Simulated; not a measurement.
GeO2 (rutile, space group No. 136), PBEsol (plane waves, PAW). The conduction-band minimum lies at Γ, with 1 equivalent valley. Second derivatives d²E/dk² of the lowest band at one valley (eV·Å²), along Cartesian directions:

```
direction  d²E/dk²
---------  -------
[100]        31.14
[010]        31.14
[001]        37.32
[110]        31.14
[101]        34.23
[011]        34.23
```

Task: Find the principal effective masses, the density-of-states mass and the conductivity mass.

Result: Off-diagonal terms follow from H_xy = H[110] − (H_xx + H_yy)/2, and m*/mₑ = 7.620 eV·Å² over each eigenvalue: 0.20, 0.24, 0.24. One valley's DOS mass (m₁m₂m₃)^(1/3) = 0.23, conductivity mass 3/(Σ 1/mᵢ) = 0.23 mₑ.

Task: What effective density of states Nc follows at 300 K for parabolic valleys?

Result: Nc = 2.509e19 × 1 × (0.23)^(3/2) ≈ 2.8e18 cm⁻³.

Task: With the computed static dielectric constant 14.1 (mean of the diagonal), estimate a hydrogenic donor's binding energy and radius.

Result: E = 13.606 eV × 0.23/14.1² ≈ 16 meV; a = 0.529 Å × ε/m* ≈ 32 Å. Semilocal masses tend to be too small where the gap is.

Space group P4_2/mnm (rutile). The PBEsol relaxation kept the symmetry of its start; phonons on a q-mesh show no instability. Spin–orbit coupling is left out wherever it is not named.

Potentials: the earlier of the program's two PAW sets. The files were generated under PBE; for other functionals the program regenerates the frozen cores, and for LDA and PBEsol the local potential too.
